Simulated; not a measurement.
Consider the following.

CeN:
```xyz
2
Lattice="0.0000 2.4946 2.4946 2.4946 0.0000 2.4946 2.4946 2.4946 0.0000" Properties=species:S:1:pos:R:3 pbc="T T T"
Ce     0.0000     0.0000     0.0000
N      2.4946     2.4946     2.4946
```

This is the PBEsol-relaxed structure.

All from PBEsol in a plane-wave PAW code, unless another level is named. Estimate the electronic character.

metallic (no gap).

Give the formation energy from the elements (no fitted shifts).

-1.55 eV/atom.

Give the density of states at the Fermi level.

1.4 states/eV per atom (mean over ±0.08 eV).

Give the gap with spin–orbit coupling.

none (metallic).

Space group Fm-3m (rock salt). The first step of the workflow began from a Materials Project structure, measured or hypothetical; the Crystallography Open Database files this formula in space group No. 225, but the cells were not matched. Its standing as an ambient phase is unchecked. Symmetry was held in the PBEsol relaxation; whether a distortion lowers the energy is not shown. The workflow began spin-polarised and lost its moments. The 4f shell is in the valence. No Hubbard U is applied. The references are the lowest solids computed at this level, not always the standard phases (solids in place of the gases). Spin–orbit coupling is left out wherever it is not named.

Potentials: the later of the program's two PAW sets.
